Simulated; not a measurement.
BiIr: one input, then a changed one

The cell was built from the zincblende type and relaxed in the same program; it needn't be a known or the stable phase. The listed cell was then made from it by scaling, straining or moving an atom.

First run: DFT, PBE, all-electron LAPW, scalar-relativistic.

Command: `dft run input.yaml --threads 1 --pin off --max-ram 2048MiB --backend cpu --events-out ev --progress --plain --runs-dir out` The run took 46 s on 1 thread of Intel(R) Xeon(R) Platinum 8488C (Sapphire Rapids) (shared host), peak memory 0.55 GiB.

```yaml
crystal:
  lattice:
    - [0.0, 3.0974923324, 3.0974923324]
    - [3.0974923324, 0.0, 3.0974923324]
    - [3.0974923324, 3.0974923324, 0.0]
  atoms:
    - { symbol: Ir, position: [0.0, 0.0, 0.0] }
    - { symbol: Bi, position: [0.25, 0.25, 0.25] }
kpoints:
  mp_grid: { grid: [11, 11, 11] }
scf:
  occupations: { method: fermi_dirac, width: 0.03 }
hamiltonian:
  xc: pbe
  pseudopotentials: { kind: all_electron, lapw: { basis_error: 0.001 } }
output:
  forces: true
  stress: true
  eigenvalues: true
```

Result: converged; pressure -2.31 GPa; no gap on the k mesh; 8 SCF iterations.

No spin–orbit coupling, which matters for the heavy atoms here.

The input is then changed:

```diff
@@ -8,7 +8,9 @@
     - { symbol: Bi, position: [0.25, 0.25, 0.25] }
 kpoints:
-  mp_grid: { grid: [11, 11, 11] }
+  mp_grid: { grid: [4, 4, 4] }
 scf:
   occupations: { method: fermi_dirac, width: 0.03 }
+  mixing: { preconditioner: kerker }
+  lower_state_search: standard
 hamiltonian:
   xc: pbe
```

Task: Predict the outcome of the changed run.

Result: It converged; energy at zero smearing -10.5 meV/atom from the first run; pressure -2.93 GPa; no gap on the k mesh; 13 SCF iterations.
